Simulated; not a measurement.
CoP:
Space group Pnma (No. 62); a = 5.003 Å, b = 3.232 Å, c = 5.468 Å, α = β = γ = 90.00°

```tsv
atom	site	symmetry	x	y	z
Co	4c	.m.	0.0017	0.2500	0.8046
P	4c	.m.	0.1901	0.2500	0.4173
```

Relaxed at zero pressure with DFT-PBEsol with PAW potentials.

Problem. The volume is raised by 3 % and shape and atoms relax at that volume. What pressure results, and how do the axes share the change?

Solution. -6.1 GPa; a 0.9 %, b 1.1 %, c 1.0 %; the energy rises by 6 meV/atom.

Problem. Give the new structure.

Solution. 
Space group Pnma (No. 62); a = 5.047 Å, b = 3.266 Å, c = 5.525 Å, α = β = γ = 90.00°

| atom | site | symmetry | x | y | z |
|---|---|---|---|---|---|
| Co | 4c | .m. | 0.0002 | 0.7500 | 0.1964 |
| P | 4c | .m. | 0.1919 | 0.2500 | 0.4170 |

The phase is kept; no other phase was compared at this pressure.

The workflow started from a Materials Project entry (that database holds measured and hypothetical structures alike); the Crystallography Open Database files this formula in space group No. 62, but the cells were not matched. Its standing as an ambient phase is unchecked. Symmetry was held in the PBEsol relaxation; whether a distortion lowers the energy is not shown. No spin polarisation was allowed.

Potentials: the later of the program's two PAW sets.
